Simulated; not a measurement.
The relaxed structure here is a generated cell of WC: the first start was made by placing the elements on the sites of a structure type, and the end was not matched to a known phase here, so it may be hypothetical. Known forms of WC include space group No. 187.

A relaxed structure of WC. Space group Cmcm (No. 63). These are PBE (plane waves to 420 eV, PAW, scalar-relativistic) values and carry that method's errors.

```xyz
4
Lattice="1.4091 -3.8784 0.0000 1.4091 3.8784 0.0000 0.0000 0.0000 3.8365" Properties=species:S:1:pos:R:3 pbc="T T T"
C      1.4091    -0.7843     0.9591
C      1.4091     0.7843     2.8774
W      1.4091    -2.9632     0.9591
W      1.4091     2.9632     2.8774
```

```yaml
volume_per_atom: 10.48 Å³
band_gap: zero (metallic)
Density of states at the Fermi level: about 0.32 states/eV/atom (0.05 eV Fermi–Dirac broadening, 17×17×12 k-mesh)
shortest_distances: C–W 2.18 Å; C–C 2.48 Å; W–W 2.65 Å
k-mesh: 17×17×12
```

Band energies at high-symmetry points (eV from the Fermi level; labels of this space group; no spin-orbit coupling), from −5 eV up to 1.6 eV:

```json
[
 {"point": "Γ", "energies": "-3.98 -2.99 -2.32 -2.28 -0.13 0.56 0.95 1.40"},
 {"point": "Y", "energies": "-4.31 -3.62 -2.30 -1.91 -0.38 0.06 1.06 1.40"},
 {"point": "C0", "energies": "-4.68 -2.78 -2.08 0.10 0.38"},
 {"point": "Σ0", "energies": "-4.68 -2.78 -2.08 0.10 0.38"},
 {"point": "Z", "energies": "-3.98 -3.98 -3.96 -3.96 -2.62 -2.62"},
 {"point": "A0", "energies": "-3.38 -3.38 -0.54 -0.54 0.49 0.49"},
 {"point": "E0", "energies": "-3.38 -3.38 -0.54 -0.54 0.49 0.49"},
 {"point": "T", "energies": "-3.93 -3.93 -3.05 -3.05 -2.76 -2.76 1.14 1.14"}
]
```

No spin polarisation in the result.

The run could not lose the symmetry of its start: the end is stationary, and may be a saddle point rather than a minimum.
